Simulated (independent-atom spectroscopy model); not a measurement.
Electron-excited X-ray lines of Li₂CrWO₆

Material: Li₂CrWO₆, density 5.683 g/cm³ (from a DFT-relaxed cell). Calculated thin-foil intensities (RBEB ionisation, xraylib yields and rates) for an ideal detector. Only a fixed set of main lines is modelled (Kα, Kβ; from Sc Lℓ, Lη, Lα, Lβ1-4,6,15, Lγ1-3; from Gd Mα and Mβ, which are rough), and Siegbahn partners within 80 eV are merged at their weighted mean. Lines under 0.5 % are left out.

Conditions: 200 keV beam, spectrum up to 20 keV.

```csv
energy (keV),assignment,relative intensity
0.500,Cr Lℓ,2.7
0.510,Cr Lη,0.81
0.525,"O Kα1,2",100.0
0.572,"Cr Lα1,2",17.2
0.581,Cr Lβ1,5.4
0.652,"Cr Lβ3,4",1.2
1.773,"W Mα1,2",54.0
1.834,W Mβ,17.0
5.412,"Cr Kα1,2",33.8
5.947,"Cr Kβ1,3",4.3
7.387,W Lℓ,1.5
8.391,"W Lα1,2",31.6
9.525,W Lβ4,2.1
9.672,W Lβ1,14.2
9.819,W Lβ3,2.7
9.960,"W Lβ2,15",5.6
11.285,W Lγ1,2.6
11.646,"W Lγ2,3",1.2
```

Problem. How do the shares of the listed intensity compare with the atomic fractions?

Solution. W: 44.5 % of the intensity, 10.0 % of the atoms; O: 33.6 % of the intensity, 60.0 % of the atoms; Cr: 22.0 % of the intensity, 10.0 % of the atoms. Ionisation cross sections and fluorescence yields differ from line to line. No peak is listed for Li (not excited, outside the range or under the cut).
